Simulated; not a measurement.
## Sc2Te and its competing phases

Level of theory: DFT PBE, scalar-relativistic, plane waves, PAW. All cells share a 420 eV cutoff and Γ-centred k meshes spaced at most about 0.3 Å⁻¹ (about 0.25 or finer for metals, 2π included). No spin polarisation.

Energies over the elements count from the elements' standard structures at the same level, with no fitted energy shifts.

All energies are static (0 K, no zero-point motion). These runs have no spin–orbit coupling, which can matter for Te. The reference form of Te is held partly by dispersion forces, which this level lacks.

The competitors are the elements and 6 reference phases of this chemical system (from databases or known types: Sc2Te, Sc2Te3, Sc3Te, Sc3Te4, Sc9Te2, ScTe), relaxed at the same level; other known phases may be missing.

The candidate was reached from: random cell.

```
CELL_PARAMETERS angstrom
5.25199 0.00000 0.00000
-2.62600 4.54836 0.00000
0.00000 0.00000 3.18213
ATOMIC_POSITIONS crystal
Sc 0.33333 0.66667 0.00000
Sc 0.66667 0.33333 0.00000
Te 0.00000 0.00000 0.00000
```

Task: Is it stable, and against what?

Result: Not the lowest form: another structure of the same formula lies lower. Its formation energy is -0.024 eV/atom. The lowest competing phase at this composition is this:

| phase | space group | source | share of atoms | ΔE_f (eV/atom) |
| --- | --- | --- | --- | --- |
| Sc2Te | Pnma (No. 62) | Materials Project | 1.0000 | -0.821 |

The candidate lies 0.80 eV/atom above this phase. The candidate matches no cell in the subsets of the Crystallography Open Database and the Materials Project at hand. The margin is far too high for a likely synthesis.
